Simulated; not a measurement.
Starting cell, hypothetical TaGe$_{2}$ (fluorite):

```
TaGe2
1.0
    0.00000     3.13693     3.13693
    3.13693     0.00000     3.13693
    3.13693     3.13693     0.00000
Ta Ge
1 2
Cartesian
  0.00000   0.00000   0.00000
  1.56847   1.56847   1.56847
  4.70540   4.70540   4.70540
```

In each cell atom 1 (Ta, nearest neighbour Ge at 2.717 Å; its periodic images, 4.4 Å or more away, move with it) moves by s·(0.707, 0.707, 0.000) (along Cartesian [110]), the rest being held.

Method: PBE (plane waves to 420 eV, PAW, scalar-relativistic). k mesh 10×10×10 (Γ-centred), Fermi-Dirac smearing 0.05 eV. Energies are smeared free energies. With partly filled bands, energies and forces of such displacements shift with the k mesh and the smearing. On this mesh the relaxed cell isn't quite at rest: it carries a pressure of -0.1 GPa (compression positive) at the zero of the scan. Spin-orbit coupling is left out, though Ta is heavy. TaGe2 is run without spin polarisation. TaGe2 was placed on the fluorite prototype; in this space group it isn't among the measured cells at hand, so it is a hypothetical phase, unless it forms under other conditions. TaGe2 was relaxed with its symmetry unable to fall. The zero of ΔE is the undisplaced structure. The last digit holds for this mesh only.

```csv
s (Å),ΔE (meV/cell)
-0.540,withheld
-0.432,574.8
-0.324,293.0
-0.216,123.1
-0.108,30.3
0.000,0.0
0.108,30.3
0.216,123.1
0.324,293.0
0.432,574.8
0.540,withheld
```

**Question.** Fit an even polynomial form (powers 2, 4, 6) to the given rows and predict ΔE at s = 0.540.

**Answer.** Least squares on the 9 given rows: ΔE = (2556)·s² + (1499)·s⁴ + (7010)·s⁶, in meV/cell with s in Å; root-mean-square residual 0.14 meV/cell. At 0.540 the fit gives 1046.6 meV/cell; the calculation gives 1023.8 meV/cell, so the extrapolation is off by 22.8 (+2.2 %). The quadratic term alone would give 745.3 meV/cell.

(For displaced atoms, the force is minus the slope of the energy, and its curvature is a force constant, which sets phonon frequencies.)
